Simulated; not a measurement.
Each is relaxed and computed with DFT-r²SCAN with PAW potentials. Which is the only one with a gap?
A. EuAl2Ge2, P-3m1 (Eu on 1a, Ge on 2d, Al on 2d)
B. Al2Se3O12, R-3 (Pearson symbol hR34)
C. LaAlGe, I4_1md (La on 4a, Al on 4a, Ge on 4a)
D. Ti4AlGe7, I-4m2 (Pearson symbol tI24)

B, Al2Se3O12, R-3 (Pearson symbol hR34). Al2Se3O12: gap 4.36 eV; LaAlGe: metal; EuAl2Ge2: metal; Ti4AlGe7: metal. Caveat: open 4f shells can settle in a state that is not the lowest. Spin orders computed, not proven ground states: EuAl2Ge2, P-3m1 (Eu on 1a, Ge on 2d, Al on 2d) ferromagnetic. Standing as an ambient phase not checked: Al2Se3O12, R-3 (Pearson symbol hR34); LaAlGe, I4_1md (La on 4a, Al on 4a, Ge on 4a); EuAl2Ge2, P-3m1 (Eu on 1a, Ge on 2d, Al on 2d); Ti4AlGe7, I-4m2 (Pearson symbol tI24). Perhaps ordered models of mixed-site phases: Ti4AlGe7, I-4m2 (Pearson symbol tI24). All cells were relaxed under the symmetry of their starts (and spin orders); stability against distortions was not tested throughout. Rows with no word on spin ran without spin polarisation. No Hubbard U is applied. Scalar-relativistic: spin–orbit coupling is off unless named, which matters more the heavier the elements.

Potentials: the later of the program's two PAW sets.
